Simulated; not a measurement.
With plane-wave PAW PBE+D3(BJ), MoS2 in the hexagonal phase (P6_3/mmc; Mo on 2b, S on 4f) relaxes to a = 3.156 Å, c = 12.128 Å. Mo has 6 nearest neighbours from 2.40 Å (trigonal prismatic); S has 3 nearest neighbours from 2.40 Å (trigonal pyramidal). Against the elements it lies at -927 meV/atom, with no fitted shifts.

The Kohn–Sham gap is 0.82 eV (indirect). The valence maximum lies at Γ and the conduction minimum on the K–Γ line, 44 % of the way from K (6 equivalent valleys). Gap from PBE+D3(BJ) with spin–orbit coupling: 0.81 eV. Electrons at the band edge weigh 0.48, 0.64, 0.83 mₑ (principal values). The hole mass is 0.67, 0.67, 0.90 mₑ (principal values).

An equation-of-state fit gives a bulk modulus of 396 kbar.

The workflow started from a Materials Project entry (that database holds measured and hypothetical structures alike). Its sites differ from those of the usual phase in this space group: another stacking or structure type. The PBE+D3(BJ) relaxation kept the symmetry of its start; its stability against distortions is not shown here. No spin polarisation was allowed. The references are the lowest solids computed at this level, not always the standard phases. Scalar-relativistic: spin–orbit coupling is off unless named, which matters more the heavier the elements.

Potentials: the earlier of the program's two PAW sets.
